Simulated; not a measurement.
CaO:
```cif
data_Ca2O2
_chemical_formula_sum 'Ca2 O2'
_space_group_name_H-M_alt 'P4/nmm :1'
_space_group_IT_number 129
_space_group_name_Hall 'P 4ab 2ab -1ab'
_cell_length_a 4.14940
_cell_length_b 4.14940
_cell_length_c 3.20749
_cell_angle_alpha 90.000
_cell_angle_beta 90.000
_cell_angle_gamma 90.000
loop_
_space_group_symop_operation_xyz
  'x, y, z'
  '-y+1/2, x+1/2, z'
  '-x, -y, z'
  'y+1/2, -x+1/2, z'
  'x+1/2, -y+1/2, -z'
  '-y, -x, -z'
  '-x+1/2, y+1/2, -z'
  'y, x, -z'
  '-x+1/2, -y+1/2, -z'
  'y, -x, -z'
  'x+1/2, y+1/2, -z'
  '-y, x, -z'
  '-x, y, z'
  'y+1/2, x+1/2, z'
  'x, -y, z'
  '-y+1/2, -x+1/2, z'
loop_
_atom_site_label
_atom_site_type_symbol
_atom_site_symmetry_multiplicity
_atom_site_Wyckoff_symbol
_atom_site_fract_x
_atom_site_fract_y
_atom_site_fract_z
_atom_site_occupancy
Ca1 Ca 2 c 0.50000 0.00000 0.28532 1
O1 O 2 a 0.00000 0.00000 0.00000 1
```

Relaxed with PBEsol.

Problem. Decompose the optical modes at the zone centre into irreducible representations, and say which are infrared and Raman allowed.

Solution. Point group 4/mmm: Γ_opt = A1g + A2u + B1g + 2Eg + Eu. Infrared: A2u, Eu. Raman: A1g, B1g, Eg.

Problem. Assign frequencies (DFPT, DFT-PBEsol with PAW potentials; without the LO–TO term).

Solution. B1g 70, A1g 198, Eg 272, A2u 275, Eu 320, Eg 434 cm⁻¹.

Subscripts of B labels follow the axes of the standard setting.

The start of the workflow was typed in or built on a structure type; neither database checked (COD, Materials Project) lists it. It is not the phase usual at ambient conditions (space group No. 225). The PBEsol relaxation kept the symmetry of its start. At this level the phase is dynamically unstable (imaginary phonons). The volume moved by -18 % from the start of the relaxation.

Potentials: the earlier of the program's two PAW sets. The files were generated under PBE; for other functionals the program regenerates the frozen cores, and for LDA and PBEsol the local potential too.
